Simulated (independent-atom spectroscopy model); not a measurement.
Calculated thin-foil intensities (RBEB ionisation, xraylib yields and rates) for an ideal detector. Only a fixed set of main lines is modelled (Kα, Kβ; from Sc Lℓ, Lη, Lα, Lβ1-4,6,15, Lγ1-3; from Gd Mα and Mβ, which are rough), and Siegbahn partners within 80 eV are merged at their weighted mean. Lines under 0.5 % are left out. Conditions: 60 keV beam, spectrum up to 20 keV.

Q: Every element of the compound shows at least one peak. Which elements are present, and in what ratio?

| energy (keV) | relative intensity |
| --- | --- |
| 0.556 | 8.9 |
| 0.568 | 2.6 |
| 0.637 | 66.9 |
| 0.648 | 20.7 |
| 0.720 | 4.1 |
| 1.037 | 4.9 |
| 1.068 | 1.9 |
| 1.188 | 100.0 |
| 1.219 | 42.2 |
| 1.291 | 5.4 |
| 1.686 | 0.97 |
| 1.922 | 24.6 |
| 1.996 | 10.5 |
| 2.068 | 1.5 |
| 4.993 | 0.77 |
| 5.633 | 18.9 |
| 5.895 | 83.2 |
| 6.196 | 1.2 |
| 6.206 | 8.2 |
| 6.317 | 1.8 |
| 6.490 | 11.1 |
| 6.587 | 3.2 |
| 7.183 | 1.4 |
| 7.482 | 0.72 |
| 9.876 | 59.0 |
| 10.980 | 8.5 |
| 14.933 | 8.4 |
| 16.734 | 1.3 |

In this model the signal per atom, relative to the largest, is 0.832 for the peak at 5.895, 1.00 for the peak at 1.188, 0.986 for the peak at 1.922, 0.756 for the peak at 5.633.

A: SmYMn₄Ge₄. Assignments: 0.556 Mn Lℓ, 0.568 Mn Lη, 0.637 Mn Lα1,2, 0.648 Mn Lβ1, 0.720 Mn Lβ3,4, 1.037 Ge Lℓ, 1.068 Ge Lη, 1.188 Ge Lα1,2, 1.219 Ge Lβ1, 1.291 Ge Lβ3,4, 1.686 Y Lℓ, 1.922 Y Lα1,2, 1.996 Y Lβ1, 2.068 Y Lβ3,4, 4.993 Sm Lℓ, 5.633 Sm Lα1,2, 5.895 Mn Kα1,2, 6.196 Sm Lβ4, 6.206 Sm Lβ1, 6.317 Sm Lβ3, 6.490 Mn Kβ1,3, 6.587 Sm Lβ2,15, 7.183 Sm Lγ1, 7.482 Sm Lγ2,3, 9.876 Ge Kα1,2, 10.980 Ge Kβ1,3, 14.933 Y Kα1,2, 16.734 Y Kβ1,3. Intensity over signal per atom gives Mn 83.2/0.832 ≈ 100, Ge 100.0/1.00 ≈ 100, Y 24.6/0.986 ≈ 25, Sm 18.9/0.756 ≈ 25, in the ratio 4 : 4 : 1 : 1.
